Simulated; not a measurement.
SrF$_{2}$ (fluorite, Fm-3m) at seven volumes, plane-wave PAW LDA, scaled uniformly. One row is withheld.

| V (Å³/atom) | P (GPa) | gap on the k-mesh (eV) |
|---|---|---|
| 13.773 | 10.04 | 7.50 |
| 14.227 | 6.11 | 7.33 |
| 14.681 | 2.79 | 7.15 |
| 15.135 | 0.01 | 6.98 |
| 15.589 | -2.35 | 6.81 |
| 16.043 | -4.34 | 6.65 |
| 16.497 | ? | ? |

Problem. Fit the shown pressures and predict the withheld one.

Solution. P = (3/2)B₀(x^(7/2) − x^(5/2))[1 + (3/4)(B′ − 4)(x − 1)] with x = (V₀/V)^(2/3). Least squares on the six rows gives V₀ = 15.136 Å³/atom, B₀ = 85.3 GPa, B′ = 4.66. At V = 16.497, x = 0.9442 and P = -6.01 GPa. The run itself gave -6.01 GPa.

Problem. Do the same for the gap.

Solution. A parabola in y = ln(V/V₀) gives E_g = 6.98 + (-5.6)y + (-1)y² eV; at y = 0.0861 that is 6.49 eV. The run gave 6.50 eV.

Symmetry was held in the LDA relaxation; phonons on a q-mesh show no instability. Spin–orbit coupling is left out wherever it is not named.

Potentials: the later of the program's two PAW sets.
